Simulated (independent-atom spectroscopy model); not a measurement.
**Data sheet for LiVSi₂O₆ from an independent-atom model**

Density 3.373 g/cm³ (from a DFT-relaxed cell); formula mass 210 g/mol; mass fractions Li 3.3 %, V 24.3 %, Si 26.7 %, O 45.7 %.

**Core-loss edges.** Simulated for a thin specimen: atoms × partial cross section (first Born approximation, Dirac-Hartree-Slater continuum), single scattering, no white lines or giant resonances. Listed are K, p, d and f edges from 35 to 3200 eV; where a pair is split by more than 0.35 of the window only the lower edge is given, and overlap of windows is ignored.

Conditions: 200 keV beam, collection semi-angle 10 mrad, window 200 eV.

```tsv
edge (eV)	assignment	relative intensity	cross section (b)
37	V M2,3	35.0	71400
55	Li K	34.2	69800
99	Si L2,3	100.0	102000
512	V L2,3	3.6	7420
532	O K	6.0	2050
1839	Si K	0.096	97.9
```

**X-ray optical constants.** Computed refractive index n = 1 − δ + iβ (Henke tables, independent atoms, no near-edge structure). The attenuation length counts photoabsorption alone, and no critical angle is given where β exceeds 0.3 δ.

```
hν (eV)          δ          β  attenuation length (μm)  critical angle (°)
  91.84  3.834e-02  1.945e-02                   0.0552                   –
    137  2.075e-02  1.244e-02                   0.0579                   –
    289  6.180e-03  1.650e-03                    0.207                6.37
    645  1.372e-03  6.247e-04                    0.245                   –
   1740  2.151e-04  1.819e-05                     3.12                1.19
 2293.2  1.293e-04  1.352e-05                     3.18               0.921
 8047.8  1.059e-05  3.135e-07                     39.1               0.264
```

The total electron density is 0.986 per Å³.

**X-ray fluorescence.** Calculated with the Sherman equation for a thick sample under monochromatic light: primary fluorescence only, ideal detector. Only a fixed set of main lines is modelled (Kα, Kβ; from Sc Lℓ, Lη, Lα, Lβ1-4,6,15, Lγ1-3; from Gd Mα and Mβ, which are rough), and Siegbahn partners within 80 eV are merged at their weighted mean. Lines under 1 keV or 0.3 % are left out.

Conditions: 22.163 keV photons, incidence 60°, take-off 40° from the surface.

```tsv
energy (keV)	assignment	relative intensity	depth (μm)
1.740	Si Kα1,2	0.70	2.0
4.950	V Kα1,2	100.0	16
5.427	V Kβ1,3	17.0	21
```

The depth is the 1/e sampling depth of each line in this geometry.

**Photoelectron survey.** Simulated survey. Each area is atoms × Dirac-Hartree-Slater cross section × dipole angular factor (unpolarised light) × TPP-2M mean free path, with flat transmission and tabulated elemental binding energies, so there are no chemical shifts. The TPP-2M gap parameter is set to 0, which shortens the paths if the solid is an insulator. Listed are full shells bound by more than 14 eV, with kinetic energy above 150 eV and area above 1 % of the strongest (a doublet is listed only if both partners pass the cuts on binding and kinetic energy, and then whole if its stronger partner passes 1 %); Auger lines and the 2s levels of N, O and F are left out, and shallow levels are bands in real solids.

Conditions: photon energy 1486.7 eV, 54.7° between source and analyser.

Peaks as binding energy (eV) (assignment, relative intensity): 37.2 (V 3p, 7.8), 66.3 (V 3s, 4.2), 99.2 (Si 2p3/2, 8.2), 99.8 (Si 2p1/2, 4.2), 149.7 (Si 2s, 14.2), 512.1 (V 2p3/2, 36.1), 519.8 (V 2p1/2, 18.5), 532.0 (O 1s, 100.0), 626.7 (V 2s, 19.1).
